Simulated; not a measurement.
A starting guess for TaTe:

```xyz
4
Lattice="1.7658 -5.3693 0.0000 1.7658 5.3693 0.0000 0.0000 0.0000 4.4319" Properties=species:S:1:pos:R:3 pbc="T T T"
Te     1.7658    -1.4927     1.1080
Ta     1.7658    -4.4888     1.1080
Te     1.7658     1.4927     3.3239
Ta     1.7658     4.4888     3.3239
```

Q: What pressure and largest force component does r²SCAN in a plane-wave PAW code find here?

A: 3.8 GPa and 0.33 eV/Å.

Q: Cell and atoms are relaxed under the start's symmetry. What changes?

A: The volume grows by 3.5 % and the energy changes by -81 meV/atom; space group Cmcm. Structure at the end of this first relaxation, on a coarse k-mesh:
```xyz
4
Lattice="1.8119 -5.0619 0.0000 1.8119 5.0619 0.0000 0.0000 0.0000 4.7441" Properties=species:S:1:pos:R:3 pbc="T T T"
Te     1.8119    -1.3798     1.1860
Ta     1.8119    -4.2822     1.1860
Te     1.8119     1.3798     3.5581
Ta     1.8119     4.2822     3.5581
```

The start of the workflow was typed in or built on a structure type; neither database checked (COD, Materials Project) lists it. Whether it is the stable phase at ambient conditions was not checked. The cell was relaxed with r²SCAN under the symmetry of its start; its stability against distortions is not shown here. No spin polarisation was allowed. Spin–orbit coupling is left out wherever it is not named.

Potentials: the earlier of the program's two PAW sets. The files were generated under PBE; for other functionals the program regenerates the frozen cores, and for LDA and PBEsol the local potential too.
